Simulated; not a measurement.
FeSb₂:
```yaml
crystal:
  lattice:
    - [5.67679, 0.00000, 0.00000]
    - [0.00000, 6.49695, 0.00000]
    - [0.00000, 0.00000, 3.39347]
  atoms:
    - { symbol: Fe, position: [0.00000, 0.00000, 0.00000] }
    - { symbol: Fe, position: [0.50000, 0.50000, 0.50000] }
    - { symbol: Sb, position: [0.19988, 0.35711, 0.00000] }
    - { symbol: Sb, position: [0.80012, 0.64289, 0.00000] }
    - { symbol: Sb, position: [0.69988, 0.14289, 0.50000] }
    - { symbol: Sb, position: [0.30012, 0.85711, 0.50000] }
```

Relaxed with r²SCAN. The run started spin-polarised and ended ferromagnetic. Special points in fractions of this cell's reciprocal vectors: Γ (0.000, 0.000, 0.000); X (0.500, 0.000, 0.000); S (0.500, 0.500, 0.000); Y (0.000, 0.500, 0.000); Z (0.000, 0.000, 0.500); U (0.500, 0.000, 0.500); R (0.500, 0.500, 0.500); T (0.000, 0.500, 0.500).

Problem. List the band energies nearest the Fermi level at these points for the unnamed program at the r²SCAN level (PAW).

Solution. In eV from the Fermi level; about four levels below and three above (degenerate sets whole), none deeper than 8.9 eV; points with the same levels are listed once.

| k | below | above |
|---|---|---|
| Γ ↑ | -2.00 -1.71 -1.60 -1.58 | 0.19 0.60 3.68 |
| X ↑ | -1.66 -1.66 -0.98 -0.98 | 2.41 2.41 2.74 2.74 |
| S ↑ | -1.58 -1.58 -0.72 -0.72 | 0.15 0.15 2.85 2.85 |
| Y ↑ | -1.68 -1.68 -1.57 -1.57 | 1.76 1.76 1.84 1.84 |
| Z ↑ | -1.70 -1.70 -1.68 -1.68 | 1.04 1.04 1.40 1.40 |
| U ↑ | -1.73 -1.73 -1.55 -1.55 | 0.42 0.42 3.45 3.45 |
| R ↑ | -1.78 -1.78 -0.36 -0.36 | 1.86 1.86 2.57 2.57 |
| T ↑ | -1.01 -1.01 -0.16 -0.16 | 1.42 1.42 4.07 4.07 |
| Γ ↓ | -0.64 -0.52 -0.47 -0.29 | 0.43 0.50 0.84 |
| X ↓ | -0.62 -0.62 -0.42 -0.42 | 0.24 0.24 2.50 2.50 |
| S ↓ | -0.49 -0.49 -0.49 -0.49 | 1.96 1.96 2.77 2.77 |
| Y ↓ | -0.68 -0.68 -0.32 -0.32 | 0.61 0.61 1.90 1.90 |
| Z ↓ | -2.19 -2.19 -1.09 -1.09 | 0.38 0.38 1.39 1.39 |
| U ↓ | -2.36 -2.36 -0.83 -0.83 | 0.38 0.38 1.29 1.29 |
| R ↓ | -0.39 -0.39 -0.09 -0.09 | 1.46 1.46 2.28 2.28 |
| T ↓ | -1.12 -1.12 -0.65 -0.65 | 1.10 1.10 1.47 1.47 |

Space group Pnnm. The workflow started from a Materials Project entry (that database holds measured and hypothetical structures alike); the Crystallography Open Database files this formula in space group No. 58, but the cells were not matched. Its standing as an ambient phase is unchecked. The r²SCAN relaxation kept the symmetry of its start; whether a distortion lowers the energy is not shown. The final state is ferromagnetic, the only order run, not a proven ground state; measured FeSb₂ is a narrow-gap semiconductor without magnetic order. Other orbital occupations within this spin state were not tried. Point labels follow the cell of the run. Scalar-relativistic: spin–orbit coupling is off unless named, which matters more the heavier the elements.

Potentials: the later of the program's two PAW sets.
